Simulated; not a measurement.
Here is the system:

MoS2:
```yaml
crystal:
  lattice:
    - [1.58805, 0.91686, 6.22387]
    - [-1.58805, 0.91686, 6.22387]
    - [0.00000, -1.83372, 6.22387]
  atoms:
    - { symbol: Mo, position: [0.00000, 0.00000, 0.00000] }
    - { symbol: S, position: [0.74977, 0.74977, 0.74977] }
    - { symbol: S, position: [0.58352, 0.58352, 0.58352] }
```

This is the r²SCAN+D4-relaxed structure.

Task: All from r²SCAN+D4 (plane waves, PAW), unless another level is named. Predict the Bader charges.

Result: Mo +1.31, S -0.66 e.

Space group R3m. The r²SCAN+D4 relaxation kept the symmetry of its start. The run is not spin-polarised.

Potentials: the later of the program's two PAW sets.
